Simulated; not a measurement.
HfTc:
```
HfTc
1.0
    3.26682     0.00000     0.00000
    0.00000     3.26682     0.00000
    0.00000     0.00000     3.26682
Hf Tc
1 1
Direct
  0.00000   0.00000   0.00000
  0.50000   0.50000   0.50000
```

Relaxed with PBE. Special points in fractions of this cell's reciprocal vectors: Γ (0.000, 0.000, 0.000); X (0.000, 0.500, 0.000); M (0.500, 0.500, 0.000); R (0.500, 0.500, 0.500).

List the band energies nearest the Fermi level at these points for plane-wave PAW PBE.

In eV from the Fermi level; about four levels below and three above (degenerate sets whole), none deeper than 8.9 eV; … stands for higher levels left out; points with the same levels are listed once.

| k | below | above |
|---|---|---|
| Γ | -3.83 -3.83 -0.21 -0.21 -0.21 | 3.36 3.36 … |
| X | -1.93 -0.33 -0.33 -0.04 | 0.70 2.34 2.34 |
| M | -4.17 -3.91 -1.91 -1.91 | 1.76 2.06 2.06 |
| R | -1.76 -1.76 -1.76 -0.80 -0.80 -0.80 | 1.84 1.84 7.01 7.01 |

Space group Pm-3m (CsCl type). The workflow started from an entry of the Crystallography Open Database (COD). Whether it is the stable phase at ambient conditions was not checked. The cell was relaxed with PBE under the symmetry of its start; whether a distortion lowers the energy is not shown. No spin polarisation was allowed. Scalar-relativistic: spin–orbit coupling is off unless named, which matters more the heavier the elements.

Potentials: the later of the program's two PAW sets.
